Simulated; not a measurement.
## LuPW and its competing phases

These are results of DFT PBE, scalar-relativistic, plane waves, PAW, not measurements. Settings: cutoff 420 eV, Γ-centred meshes spaced at most about 0.3 Å⁻¹, and about 0.25 Å⁻¹ or finer for metals (2π included), Gaussian smearing. No spin polarisation.

Formation energies are uncorrected and refer to the elements' standard structures at the same level. The references include black phosphorus.

Temperature and zero-point effects are left out. These runs have no spin–orbit coupling, which can matter for W. The reference form of P is held partly by dispersion forces, which this level lacks.

The competitors are the elements and 4 reference phases of this chemical system (from databases or known types: LuP, P2W, PW, PW3), relaxed at the same level; other known phases may be missing.

The candidate was reached from: CeNiAs type (P-6m2).

```
Lu P W
1.0
     4.13134    0.00000    0.00000
    -2.06567    3.57784    0.00000
     0.00000    0.00000    3.86268
Lu P W
1 1 1
Direct
  0.66667 0.33333 0.00000
  0.00000 0.00000 0.50000
  0.33333 0.66667 0.50000
```

Problem. Into what would it decompose?

Solution. Its formation energy is -0.269 eV/atom. The lowest competing mixture at this composition is this:

```
phase      space group             source  share of atoms  ΔE_f (eV/atom)
    W                -            element          0.3333           0.000
  LuP  Fm-3m (No. 225)  Materials Project          0.6667          -1.580
```

The mixture lies at -1.053 eV/atom, and the candidate lies 0.78 eV/atom above it. The candidate matches no cell in the subsets of the Crystallography Open Database and the Materials Project at hand. A phase this far over the hull is unlikely to be made.
